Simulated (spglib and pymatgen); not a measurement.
```yaml
crystal:
  lattice:
    - [-2.78294, 2.78294, 5.45669]
    - [2.78294, -2.78294, 5.45669]
    - [2.78294, 2.78294, -5.45669]
  atoms:
    - { symbol: Al, position: [0.25000, 0.75000, 0.50000] }
    - { symbol: Al, position: [0.50000, 0.50000, 0.00000] }
    - { symbol: Zn, position: [0.00000, 0.00000, 0.00000] }
    - { symbol: Se, position: [0.39318, 0.88219, 0.01273] }
    - { symbol: Se, position: [0.11781, 0.13054, 0.51099] }
    - { symbol: Se, position: [0.86946, 0.38045, 0.98727] }
    - { symbol: Se, position: [0.61955, 0.60682, 0.48901] }
```

Q: Compute the reciprocal basis b1, b2, b3 (a_i·b_j = 2π δ_ij).

A: rows in 1/Å:
```
0.0000  1.1289  0.5757
1.1289  0.0000  0.5757
1.1289  1.1289  0.0000
```

Zone volume 1.467 Å⁻³.

Q: How many irreducible k-points remain of a Γ-centred 8×8×8 mesh, with time reversal?

A: 78 of 512.

Q: Which high-symmetry points and path would a band plot use?

A: One answer among several that fit: the path of Hinuma et al. (seekpath, lattice type tI2): Γ–X, X–P, P–N, N–Γ, Γ–M, M–S, S_0–Γ, X–R, G–M.

```csv
point,k1,k2,k3
Γ,0.0000,0.0000,0.0000
X,0.0000,0.0000,0.5000
P,0.2500,0.2500,0.2500
N,0.0000,0.5000,0.0000
M,0.5000,0.5000,-0.5000
S,0.3150,0.6850,-0.3150
S_0,-0.3150,0.3150,0.3150
R,-0.1301,0.1301,0.5000
G,0.5000,0.5000,-0.1301
```

The structure is the DFT-relaxed one (GGA, GGA+U or r2SCAN) of Materials Project entry mp-7907. Analysis: spglib and pymatgen, 0.01 Å.
